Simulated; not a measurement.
## MoPd, first-principles data

MoPd:
```
MoPd
1.0
    3.11978     0.00000     0.00000
    0.00000     3.11978     0.00000
    0.00000     0.00000     3.11978
Pd Mo
1 1
Direct
  0.00000   0.00000   0.00000
  0.50000   0.50000   0.50000
```

Space group Pm-3m (No. 221), CsCl type; conventional cell a = b = c = 3.1198 Å, α = β = γ = 90.00°.

Method: PBEsol (plane waves, PAW). Geometry: relaxed at this level of theory. Other levels are named where they apply.

### Cell and energy

```
Item                                                          Value
-----------------------------------------------------  ------------
Volume per atom                                            15.18 Å³
Density                                                 11.07 g/cm³
Formation energy from the elements (no fitted shifts)  459 meV/atom
```

### Electronic structure

```
Item                                                                        Value
------------------------------------  -------------------------------------------
Electronic character                                            metallic (no gap)
Density of states at the Fermi level  1.7 states/eV per atom (mean over ±0.08 eV)
Gap with spin–orbit coupling                                      none (metallic)
```

### Mechanics

```
Item                                                                   Result
-------------------------------------  --------------------------------------
Bulk modulus (Birch–Murnaghan fit)                                    239 GPa
Pressure derivative B′                                                    4.7
Elastic constants (relaxed ions, GPa)        C11 = 74.8, C12 = 320, C44 = 110
Mechanical stability                   unstable (C has a negative eigenvalue)
```

### Phonons

```
Quantity                                        Value
-----------------------------  ----------------------
Highest zone-centre frequency                 8.4 meV
Zone-centre stability          no imaginary mode at Γ
```

The start of the workflow was typed in or built on a structure type; neither database checked (COD, Materials Project) lists it. Its standing as an ambient phase is unchecked. Symmetry was held in the PBEsol relaxation. The run is not spin-polarised. Its formation energy is positive at this level, so the cell may be metastable or incomplete. As this level gives no gap, shear constants depend on the k-mesh and smearing (Fermi–Dirac, 0.1 eV here). As this level gives no gap, phonon frequencies hold no LO–TO term and depend on the k-mesh and smearing (Fermi–Dirac, 0.1 eV here). The references are the lowest solids computed at this level, not always the standard phases. Spin–orbit coupling is left out wherever it is not named.

Potentials: the earlier of the program's two PAW sets. The files were generated under PBE; for other functionals the program regenerates the frozen cores, and for LDA and PBEsol the local potential too.
